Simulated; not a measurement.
## AcSb (zincblende structure)

The computed numbers are results of PBEsol, scalar-relativistic (no spin polarisation) in a plane-wave PAW code at 600 eV, Γ-centred 6×6×6 mesh, 0.05 eV Gaussian smearing. The datasets are the program's generated set soft_2.

```
Ac Sb
1.0
     0.00000    3.71241    3.71241
     3.71241    0.00000    3.71241
     3.71241    3.71241    0.00000
Ac Sb
1 1
Cartesian
  0.0000 0.0000 0.0000
  1.8562 1.8562 1.8562
```

The cell came from substitution into a structure type; whether the compound takes it is for experiment to say.

The cell is relaxed to zero pressure at this level.

Elastic constants come from the stress of slightly strained cells with relaxed atoms, in GPa, Voigt order xx, yy, zz, yz, xz, xy in the Cartesian frame of the vectors above.

Task: Give the elastic tensor.

Result: 
```
32.9 32.3 32.3  0.0  0.0  0.0
32.3 32.9 32.3  0.0  0.0  0.0
32.3 32.3 32.9  0.0  0.0  0.0
 0.0  0.0  0.0  2.9  0.0  0.0
 0.0  0.0  0.0  0.0  2.9  0.0
 0.0  0.0  0.0  0.0  0.0  2.9
```

Task: Is the crystal mechanically stable, and what are its polycrystalline moduli?

Result: Barely stable, as one strain costs little beside K, so the averaged shear moduli are uncertain: the smallest eigenvalue of the tensor is 0.6 GPa. Hill averages: K = 32 GPa, G = 1.2 GPa, E = 3.6 GPa, ν = 0.48.

The equation of state, an independent route, gives B0 = 32 GPa, against 32 GPa here.

Run time: 15 s on 4 threads of AMD EPYC 9R45 96-Core Processor (Zen 5), with other jobs on the host, peak memory 0.74 GiB.

 Spin–orbit coupling, which matters for such heavy elements, is left out.
